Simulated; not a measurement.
MgSe (zinc blende, F-43m) under volume change, LDA in a plane-wave PAW code, scaled uniformly.

```csv
V (Å³/atom),E − E(relaxed) (meV/atom),P (GPa),gap on the k-mesh (eV)
23.023,38.2,5.82,2.98
23.782,16.1,3.58,2.83
24.541,3.8,1.65,2.68
25.300,0.0,0.01,2.55
26.059,3.4,-1.41,2.42
26.818,13.0,-2.62,2.30
27.577,28.0,-3.67,2.18
```

Question: What does a third-order Birch–Murnaghan fit give for V₀, B₀ and B′?

Answer: V₀ = 25.30 Å³/atom, B₀ = 50.8 GPa, B′ = 4.1.

Question: How does the gap respond to pressure near equilibrium?

Answer: dE_g/d ln V ≈ -4.4 eV, so dE_g/dP = −(dE_g/d ln V)/B₀ ≈ 87 meV/GPa (for the gap sampled on this mesh).

The workflow started from a Materials Project entry (that database holds measured and hypothetical structures alike); the Crystallography Open Database copy checked does not list it. COD files the formula under space group No. 225. Whether it is the stable phase at ambient conditions was not checked. The LDA relaxation kept the symmetry of its start; its stability against distortions is not shown here. Spin–orbit coupling is left out wherever it is not named.

Potentials: the later of the program's two PAW sets.
